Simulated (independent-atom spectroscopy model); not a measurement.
Y₂FeC₄: electron backscattering and penetration

Material: Y₂FeC₄, density 5.113 g/cm³ (from a DFT-relaxed cell). Monte Carlo simulation with 6000 electron tracks, free-atom Dirac elastic cross sections and the Joy-Luo stopping power; no straggling, secondaries or channelling.

Beam tilt 0° from the normal.

```
beam (keV)  backscatter coefficient  mean exit energy / beam energy  depth holding 99 % of tracks (nm)  median deposition depth (nm)  radius holding 90 % of exits (nm)
         7                     0.28                            0.69                                310                           100                                170
        20                     0.29                            0.69                               1800                           560                               1000
        30                     0.30                            0.68                               3500                          1100                               2100
```

Run: 1.9 s of CPU time on 1 thread of Intel(R) Xeon(R) Processor @ 2.60GHz (shared host), peak memory 0.87 GiB.
